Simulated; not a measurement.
# EuSb in the zincblende structure

Level of theory: DFT, PBE+U (U_eff = 6 eV on Eu 4f), scalar-relativistic, collinear spin; plane waves to 420 eV with PAW datasets, Γ-centred 8×8×8 mesh, 0.05 eV Gaussian smearing. The datasets are the program's generated set soft_2.

```yaml
crystal:
  lattice:
    - [0.00000, 3.73219, 3.73219]
    - [3.73219, 0.00000, 3.73219]
    - [3.73219, 3.73219, 0.00000]
  atoms:
    - { symbol: Eu, position: [0.00000, 0.00000, 0.00000] }
    - { symbol: Sb, position: [0.25000, 0.25000, 0.25000] }
```

The structure was built from a prototype; whether the compound forms in it isn't claimed.

Magnetic state: ferromagnetic, site spin moments Eu 7.01; Sb 0.45 μB.

The geometry was relaxed with PBE+U and stays fixed; the gap of the first row includes a band path, the others are on their meshes. A negative pressure means that the level wants a smaller cell.

```
                                                                              level  k-mesh  gap (eV)  P (GPa)  largest spin moment (μB)  f electrons (Löwdin)
                                                      PBE+U (U_eff = 6 eV on Eu 4f)   8×8×8     metal      0.0                      7.01                  7.00
PBE+U (U_eff = 6 eV on Eu 4f) with spin–orbit coupling, moments started along [001]   8×8×8     metal      0.0                      6.57                  7.00
                                                      PBE+U (U_eff = 1 eV on Eu 4f)   8×8×8     metal     -1.2                      6.67                  6.80
```

Question: And under PBE+U (U_eff = 7 eV on Eu 4f) (8×8×8): gap, the largest spin moment, pressure?

Answer: Gap zero (metallic), pressure 0.0 GPa, largest spin moment 7.01 μB.

**Reading the ladder.**

To first order a pressure P at this geometry moves the equilibrium volume by ΔV/V ≈ P/B0, with B0 = 18.2 GPa from PBE+U's equation of state: PBE+U (U_eff = 1 eV on Eu 4f) −1.20/18.2 = −6.6 %, about 48.6 Å³/atom (from 51.99). These are estimates, not relaxations, and those over 6 % overshoot where the cell shrinks, since it stiffens.

From U = 1 to 7 eV on Eu the pressure goes from -1.2 to 0.0 GPa, the crystal stays metallic, and the largest spin moment goes from 6.67 to 7.01 μB. A larger U localises the open shell and takes it out of the bonding, so the cell wants to grow.

Site moments are integrated over atomic spheres, and over Gaussian weights of 0.5 Å with spin–orbit coupling, which catches less, so rows with and without it don't compare exactly; the coupling itself also lowers spin moments.

The run wasn't fully tested for a lower electronic state.

Pressures are a third of the stress tensor's trace.

Run times: 11 of the runs behind this (inputs of 2 atoms) took 8.8 s to 2.2 min of wall time each (median 18 s), on 2 threads of Arm Neoverse V1. For example: PBE+U single point (9 runs), 8.8 to 95 s each; PBE+U single point with spin-orbit coupling, 2.2 min. Launch command: `dft run input.yaml --threads 2 --pin off --max-ram 2662MiB --backend cpu --events-out ev --progress --plain --runs-dir out`. Each time covers all that its run computed. The hosts were shared with other jobs. The program was a development build.
